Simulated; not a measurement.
Consider the following.

Ti5Si3:
```yaml
crystal:
  lattice:
    - [7.47002, 0.00000, 0.00000]
    - [-3.73501, 6.46923, 0.00000]
    - [0.00000, 0.00000, 5.12922]
  atoms:
    - { symbol: Ti, position: [0.33333, 0.66667, 0.00000] }
    - { symbol: Ti, position: [0.66667, 0.33333, 0.00000] }
    - { symbol: Ti, position: [0.66667, 0.33333, 0.50000] }
    - { symbol: Ti, position: [0.33333, 0.66667, 0.50000] }
    - { symbol: Ti, position: [0.25034, 0.00000, 0.25000] }
    - { symbol: Ti, position: [0.74966, 0.00000, 0.75000] }
    - { symbol: Ti, position: [0.25034, 0.25034, 0.75000] }
    - { symbol: Ti, position: [0.74966, 0.74966, 0.25000] }
    - { symbol: Ti, position: [0.00000, 0.25034, 0.25000] }
    - { symbol: Ti, position: [0.00000, 0.74966, 0.75000] }
    - { symbol: Si, position: [0.60810, 0.00000, 0.25000] }
    - { symbol: Si, position: [0.39190, 0.00000, 0.75000] }
    - { symbol: Si, position: [0.60810, 0.60810, 0.75000] }
    - { symbol: Si, position: [0.39190, 0.39190, 0.25000] }
    - { symbol: Si, position: [0.00000, 0.60810, 0.25000] }
    - { symbol: Si, position: [0.00000, 0.39190, 0.75000] }
```

This is the PBE-relaxed structure.

### Question
All from PBE (plane waves, PAW), unless another level is named. Estimate the electronic character.

### Answer
metallic (no gap).

### Question
What about the formation energy from the elements (no fitted shifts)?

### Answer
-0.77 eV/atom.

### Question
Predict the density of states at the Fermi level.

### Answer
0.52 states/eV per atom (mean over ±0.08 eV).

Space group P6_3/mcm. The first step of the workflow began from a Materials Project structure, measured or hypothetical; the Crystallography Open Database files this formula in space group No. 193, but the cells were not matched. Its standing as an ambient phase is unchecked. The PBE relaxation kept the symmetry of its start; whether a distortion lowers the energy is not shown. The run is not spin-polarised. The references are the lowest solids computed at this level, not always the standard phases.

Potentials: the earlier of the program's two PAW sets.
